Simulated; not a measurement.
Consider the following.

PtC:
```cif
data_CPt
_chemical_formula_sum 'Pt1 C1'
_space_group_name_H-M_alt 'P 1'
_space_group_IT_number 1
_cell_length_a 2.98081
_cell_length_b 2.98081
_cell_length_c 2.84715
_cell_angle_alpha 90.000
_cell_angle_beta 90.000
_cell_angle_gamma 120.000
loop_
_space_group_symop_operation_xyz
  'x, y, z'
loop_
_atom_site_label
_atom_site_type_symbol
_atom_site_fract_x
_atom_site_fract_y
_atom_site_fract_z
_atom_site_occupancy
Pt1 Pt 0.00000 0.00000 0.00000 1
C1 C 0.33333 0.66667 0.50000 1
```

This is the PBEsol-relaxed structure.

All from the unnamed program at the PBEsol level (PAW), unless another level is named. Estimate the Young's modulus.

192 GPa.

And the highest zone-centre frequency?

9.09 THz.

Space group P-6m2. The start of the workflow was typed in or built on a structure type; neither database checked (COD, Materials Project) lists it. Whether it is the stable phase at ambient conditions was not checked. Symmetry was held in the PBEsol relaxation. At this level the phase is dynamically unstable (imaginary phonons). No spin polarisation was allowed. Its formation energy is positive at this level, so the cell may be metastable or incomplete. As this level gives no gap, phonon frequencies hold no LO–TO term and depend on the k-mesh and smearing (Fermi–Dirac, 0.1 eV here). On the denser mesh and wider smearing of the elastic run this cell carries a stress of 0.3 GPa. Spin–orbit coupling is left out wherever it is not named.

Potentials: the earlier of the program's two PAW sets. The files were generated under PBE; for other functionals the program regenerates the frozen cores, and for LDA and PBEsol the local potential too.
